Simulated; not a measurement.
Input:

Input:
```yaml
crystal:
  lattice:
    - [1.6216013879, 0.9362319978, 5.2994000001]
    - [-1.6216013879, 0.9362319978, 5.2994000001]
    - [0.0, -1.8724639956, 5.2994000001]
  atoms:
    - { symbol: B, position: [0.0, 0.0, 0.0] }
    - { symbol: N, position: [0.875, 0.875, 0.875] }
    - { symbol: Ge, position: [0.5, 0.5, 0.5] }
    - { symbol: Ge, position: [0.374967, 0.374967, 0.374967] }
kpoints:
  mp_grid: { grid: [9, 9, 9] }
basis: { xc_grid: 2 }
hamiltonian:
  xc: lda
  pseudopotentials: { paw: { folder: ./paw }, kind: paw }
scf:
  occupations: { method: gaussian, width: 0.05 }
relax:
  f_tol: 0.02
  max_steps: 150
  cell: {}
output: { eigenvalues: true }
```

Output (shortened):

```
basis.fft_grid_basis auto: the FFT boxes are laid along the combinations [[1, 0, -1], [0, 1, -1], [0, 0, 1]] of the cell's own vectors, 3.243, 3.243 and 5.620 …
Pseudopotential: B, paw, valence charge 3
Pseudopotential: N, paw, valence charge 5
Pseudopotential: Ge, paw, valence charge 14
Functional definition: SPW92
Crystal: 4 atoms, lattice volume = 48.273 Å³
Basis set: ecut = 420 eV, 935 PW (Γ), FFT grids on a1−a3, a2−a3, a3, exchange–correlation on 48×48×80 points (8 copies of the dense FFT grid, shifted against one another)
Bands: 22, of which v1, the nominal top of the filled ones, is band 18 counted from 1 (17 counted from 0)
Symmetry: 6 space group operations
Space group: R3m (ITA 160), of the structure as read, at distance tolerance 3.6e-5 Å
k-points: 85 of 729 (time reversal used)
SCF 1 converged in 9 iterations: F = -8952.270538 eV  dr2 = 5.84e-9
relax step   1: F+E_penalty+E_count = -8952.27053842 eV  Δ(F+E_penalty+E_count) = +0.000e0 eV  max|allowed force component| = 8.504e0 eV/Å  Δτ_max = 0.0000 Å  P = +16.820 GPa  Ω = 48.273 Å³  (9 SCF iters, dr2 threshold 1.00e-7 eV, accepted)
Crystal: 4 atoms, lattice volume = 50.077 Å³
Basis set: ecut = 420 eV, 1007 PW (Γ), FFT grids on a1−a3, a2−a3, a3, exchange–correlation on 48×48×80 points (8 copies of the dense FFT grid, shifted against one another)
SCF 2 converged in 9 iterations: F = -8954.036154 eV  dr2 = 1.12e-7
relax step   2: F+E_penalty+E_count = -8954.03615413 eV  Δ(F+E_penalty+E_count) = -1.766e0 eV  max|allowed force component| = 1.922e0 eV/Å  Δτ_max = 0.1925 Å  P = +2.359 GPa  Ω = 50.077 Å³  energy of the carried Pulay correction = -3.230e-3 eV  (9 SCF iters, …
Crystal: 4 atoms, lattice volume = 49.779 Å³
SCF 3 converged in 9 iterations: F = -8954.216332 eV  dr2 = 3.35e-8
relax step   3: F+E_penalty+E_count = -8954.21633163 eV  Δ(F+E_penalty+E_count) = -1.802e-1 eV  max|allowed force component| = 6.659e-1 eV/Å  Δτ_max = 0.1030 Å  P = +5.249 GPa  Ω = 49.779 Å³  energy of the carried Pulay correction = -2.704e-3 eV  (9 SCF …
Crystal: 4 atoms, lattice volume = 51.130 Å³
Basis set: ecut = 420 eV, 1021 PW (Γ), FFT grids on a1−a3, a2−a3, a3, exchange–correlation on 48×48×80 points (8 copies of the dense FFT grid, shifted against one another)
SCF 4 converged in 8 iterations: F = -8954.243251 eV  dr2 = 8.68e-8
relax step   4: F+E_penalty+E_count = -8954.24325150 eV  Δ(F+E_penalty+E_count) = -2.692e-2 eV  max|allowed force component| = 5.646e-2 eV/Å  Δτ_max = 0.0269 Å  P = +0.616 GPa  Ω = 51.130 Å³  energy of the carried Pulay correction = -5.061e-3 eV  (8 SCF …
Crystal: 4 atoms, lattice volume = 51.436 Å³
Basis set: ecut = 420 eV, 1033 PW (Γ), FFT grids on a1−a3, a2−a3, a3, exchange–correlation on 48×48×80 points (8 copies of the dense FFT grid, shifted against one another)
SCF 5 converged in 6 iterations: F = -8954.250741 eV  dr2 = 1.28e-7
relax step   5: F+E_penalty+E_count = -8954.25074119 eV  Δ(F+E_penalty+E_count) = -7.490e-3 eV  max|allowed force component| = 6.133e-2 eV/Å  Δτ_max = 0.0092 Å  P = +0.014 GPa  Ω = 51.436 Å³  energy of the carried Pulay correction = -5.587e-3 eV  (6 SCF …
Crystal: 4 atoms, lattice volume = 51.470 Å³
SCF 6 converged in 4 iterations: F = -8954.250848 eV  dr2 = 1.09e-7
relax step   6: F+E_penalty+E_count = -8954.25084753 eV  Δ(F+E_penalty+E_count) = -1.063e-4 eV  max|allowed force component| = 4.208e-2 eV/Å  Δτ_max = 0.0004 Å  P = -0.045 GPa  Ω = 51.470 Å³  energy of the carried Pulay correction = -5.644e-3 eV  (4 SCF …
Crystal: 4 atoms, lattice volume = 51.441 Å³
SCF 7 converged in 5 iterations: F = -8954.250973 eV  dr2 = 2.64e-8
relax step   7: F+E_penalty+E_count = -8954.25097268 eV  Δ(F+E_penalty+E_count) = -1.251e-4 eV  max|allowed force component| = 7.386e-3 eV/Å  Δτ_max = 0.0021 Å  P = -0.014 GPa  Ω = 51.441 Å³  energy of the carried Pulay correction = -5.594e-3 eV  (5 SCF …
Crystal: 4 atoms, lattice volume = 51.441 Å³
SCF 8 converged in 7 iterations: F = -8954.257161 eV  dr2 = 3.79e-11
relax step   8: F+E_penalty+E_count = -8954.25716110 eV  Δ(F+E_penalty+E_count) = -6.188e-3 eV  max|allowed force component| = 7.869e-3 eV/Å  Δτ_max = 0.0000 Å  P = +0.098 GPa  Ω = 51.441 Å³  stress off target by 1.12e-1 GPa  SCF on the basis re-selected at …
Crystal: 4 atoms, lattice volume = 51.482 Å³
SCF 9 converged in 5 iterations: F = -8954.257118 eV  dr2 = 1.11e-8
relax step   9: F+E_penalty+E_count = -8954.25711815 eV  Δ(F+E_penalty+E_count) = +4.295e-5 eV  max|allowed force component| = 7.016e-4 eV/Å  Δτ_max = 0.0005 Å  P = -0.002 GPa  Ω = 51.482 Å³  energy of the carried Pulay correction = -5.863e-5 eV  (5 SCF …
Crystal: 4 atoms, lattice volume = 51.482 Å³
SCF 10 converged in 5 iterations: F = -8954.257169 eV  dr2 = 3.16e-11
relax step  10: F+E_penalty+E_count = -8954.25716914 eV  Δ(F+E_penalty+E_count) = -5.098e-5 eV  max|allowed force component| = 7.143e-4 eV/Å  Δτ_max = 0.0000 Å  P = -0.001 GPa  Ω = 51.482 Å³  stress off target by 2.40e-3 GPa  SCF on the basis re-selected at …
SCF converged after 5 iterations
Stability not checked: this state was not tested for a lower state beside it, because too few of the mixer's solves of this state at the end of the SCF gave a …
Free energy (F): -8954.257169 eV
Harris-Foulkes:  -8954.257169 eV  (|F-HF|=3.82e-11)
Internal energy: -8954.256084 eV  (E = F + TS)
E sigma→0 (E₀):  -8954.256626 eV
Entropy (-TS):   -0.001085 eV (-0.271 meV/atom)
Fermi energy:    10.955938 eV
--- Per-component energies (eV) ---
  E_band       = -232.603304
  E_kinetic    = 364.335754
  E_local      = -4268.137223  (includes V_loc(G=0)·N_el)
  E_nonlocal   = 488.375336
  E_hartree    = 2021.499349
  E_xc         = -234.624221
  E_vxc        = -245.116953  (∫ρ·V_xc dr)
  E_paw        = -4059.989550  (= ΣΔE_a)
  E_vpaw       = -615.059717  (= ΣTr[D̂ρ^β])
  E_aug_tail   = 0.000815  (compensation charges beyond the density's cutoff)
  E_ewald      = -3269.658876
  E_core_change = 3.942531  (= ΣΔE_core)
  E_smearing   = -0.001085  (= −TS)
  E_closure    = 0.000000  (closes the sum)
  Σ components = -8954.257169   (vs F -8954.257169, Δ=0.00e0)
--- Forces (eV/Å), atoms counted from 1 ---
  atom   1  B      0.00000000     0.00000000    -0.00029958
  atom   2  N      0.00000000     0.00000000     0.00025490
  atom   3  Ge     0.00000000     0.00000000    -0.00067433
  atom   4  Ge     0.00000000     0.00000000     0.00071269
  max |Σ_I F_I| component: 6.31e-6 eV/Å
--- Stress (GPa, compression-positive) ---
       -0.000308       0.000000       0.000000
        0.000000      -0.000308       0.000000
        0.000000       0.000000      -0.002402
  P = ⅓ Tr σ = -0.0010 GPa (-0.010 kbar)
--- Band table (eV; the first three rows and the last of 85) ---
  k-point 0: bands = ["-15.3358", "-15.3358", "-15.2900", "-15.2485", "-15.2485", "-13.4742", "-13.4123", "-13.4123", "-13.3341", "-13.3341", "-7.4890", "-0.9402", "0.4695", "6.2153", "6.2153", "8.4014", "8.9886", "12.0996", "12.0996", "14.9089", "14.9089", "15.5794"]
  k-point 1: bands = ["-15.3399", "-15.3306", "-15.2854", "-15.2516", "-15.2491", "-13.4707", "-13.4148", "-13.4124", "-13.3347", "-13.3289", "-7.3471", "-0.8082", "0.6177", "5.3454", "6.0511", "8.1855", "9.8084", "10.9987", "11.5945", "14.1030", "15.2357", "15.7643"]
  k-point 2: bands = ["-15.3499", "-15.3174", "-15.2746", "-15.2587", "-15.2506", "-13.4624", "-13.4211", "-13.4132", "-13.3358", "-13.3156", "-6.9492", "-0.4570", "0.9719", "4.0597", "5.6735", "7.5226", "8.7726", "10.6862", "11.1609", "13.2839", "15.3175", "15.8925"]
  k-point 84: bands = ["-15.3399", "-15.3306", "-15.2851", "-15.2516", "-15.2493", "-13.4696", "-13.4148", "-13.4123", "-13.3345", "-13.3288", "-7.2722", "-1.9715", "2.9693", "4.9992", "6.0622", "6.2832", "10.5492", "11.3994", "11.4217", "14.1394", "14.8352", "15.4208"]
--- Relaxed structure (8 steps of the walk, 8 accepted, 2 SCFs on fresh bases) ---
  F+E_penalty+E_count = -8954.25716914 eV   max|allowed force component| = 7.143e-4 eV/Å   (the final SCF, on the basis selected at the relaxed cell)
  cell:  # Å, volume = 51.4823 Å³
    - [1.6534304693656146, 0.9546085265745666, 5.436197866474509]
    - [-1.6534304693656146, 0.9546085265745666, 5.436197866474509]
    - [0.0, -1.9092170531491333, 5.436197866474509]
  atoms:
    - { symbol: B, position: [-0.013926940030873958, -0.013926940030873958, -0.013926940030873967] }
    - { symbol: N, position: [0.8908741857832234, 0.8908741857832234, 0.8908741857832234] }
    - { symbol: Ge, position: [0.51074121658098, 0.51074121658098, 0.51074121658098] }
    - { symbol: Ge, position: [0.36227853766667, 0.36227853766667, 0.36227853766667] }
```

Cost: very roughly 80 core-seconds on shared cores.

The start of the workflow was typed in or built on a structure type; neither database checked (COD, Materials Project) lists it. Its standing as an ambient phase is unchecked. The LDA relaxation kept the symmetry of its start; its stability against distortions is not shown here. Its formation energy is positive at this level, so the cell may be metastable or incomplete. Scalar-relativistic: spin–orbit coupling is off unless named, which matters more the heavier the elements.

Potentials: the earlier of the program's two PAW sets. The files were generated under PBE; for other functionals the program regenerates the frozen cores, and for LDA and PBEsol the local potential too.

The program is a plane-wave DFT code.
